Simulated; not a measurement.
Relaxed TiSi$_{2}$ (C54 type, space group Fddd):

```
TiSi2
1.0
    0.00000     4.13243     4.28241
    2.40310     0.00000     4.28241
    2.40310     4.13243     0.00000
Si Ti
4 2
Direct
  0.66301   0.33699   0.66301
  0.33699   0.66301   0.33699
  0.58699   0.91301   0.58699
  0.91301   0.58699   0.91301
  0.00000   0.00000   0.00000
  0.25000   0.25000   0.25000
```

In this cell atom 6 (Ti, nearest neighbour Si at 2.558 Å; its periodic images, 4.8 Å or more away, move with it) is moved by s along Cartesian x, unit vector (1.000, 0.000, 0.000); all other atoms and the cell stay fixed.

These are PBE (plane waves to 420 eV, PAW, scalar-relativistic) values and carry that method's errors. k mesh 10×10×10 (Γ-centred), Fermi-Dirac smearing 0.05 eV. Energies are smeared free energies. With partly filled bands, energies and forces of such displacements shift with the k mesh and the smearing. The PAW data are the program's earlier set. TiSi2 is run without spin polarisation. TiSi2 was relaxed with its symmetry unable to fall. The zero of ΔE is the undisplaced structure. The last digit holds for this mesh only.

```csv
s (Å),ΔE (meV/cell)
-0.260,withheld
-0.208,273.9
-0.156,153.5
-0.104,68.1
-0.052,17.0
0.000,0.0
0.052,17.0
0.104,68.1
0.156,153.5
0.208,273.9
0.260,withheld
```

Problem. Fit an even polynomial form (powers 2, 4) to the given rows and predict ΔE at s = 0.260.

Solution. Least squares on the 9 given rows: ΔE = (6280)·s² + (1163)·s⁴, in meV/cell with s in Å; root-mean-square residual 0.02 meV/cell. At 0.260 the fit gives 429.8 meV/cell; the calculation gives 430.0 meV/cell, so the extrapolation is off by -0.2 (-0.0 %). The quadratic term alone would give 424.5 meV/cell.

(For displaced atoms, the force is minus the slope of the energy, and its curvature is a force constant, which sets phonon frequencies.)
